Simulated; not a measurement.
Al₃SiCN₃:
```
CELL_PARAMETERS angstrom
      3.12632     0.00000     0.00000
     -1.56316     2.70747     0.00000
      0.00000     0.00000     9.98640
ATOMIC_POSITIONS crystal
  Al 0.66667 0.33333 0.99942
  N  0.66667 0.33333 0.19504
  Al 0.00000 0.00000 0.24534
  N  0.00000 0.00000 0.44049
  Al 0.66667 0.33333 0.49045
  N  0.66667 0.33333 0.68753
  Si 0.00000 0.00000 0.76159
  C  0.00000 0.00000 0.93465
```

Cartesian axes are those of the cell as given.

Q: Give the proper piezoelectric stress tensor with relaxed ions from DFT-PBEsol with PAW potentials.

A: In C/m², rows x, y, z, Voigt columns; mesh uncertainty up to 0.01.
```
 0.00   0.00   0.00   0.00  -0.07  -0.76
-0.76   0.76   0.00  -0.07   0.00   0.00
-0.57  -0.57   1.73   0.00   0.00   0.00
```

The elastic tensor of the same run (GPa):

```
 364   140  99.2   2.6   0.0   0.0
 140   364  99.2  -2.6   0.0   0.0
99.2  99.2   336   0.0   0.0   0.0
 2.6  -2.6   0.0   107   0.0   0.0
 0.0   0.0   0.0   0.0   107   2.6
 0.0   0.0   0.0   0.0   2.6   112
```

Q: Convert to strain constants d = e·S.

A: In pC/N:
```
 0.0   0.0   0.0   0.0  -0.5  -6.8
-3.4   3.4   0.0  -0.5   0.0   0.0
-2.4  -2.4   6.6   0.0   0.0   0.0
```

Space group P3m1. The start of the workflow was typed in or built on a structure type; neither database checked (COD, Materials Project) lists it. Whether it is the stable phase at ambient conditions was not checked. Symmetry was held in the PBEsol relaxation; its stability against distortions is not shown here. Signs of piezoelectric constants follow the polarity of the cell as given.

Potentials: the earlier of the program's two PAW sets. The files were generated under PBE; for other functionals the program regenerates the frozen cores, and for LDA and PBEsol the local potential too.
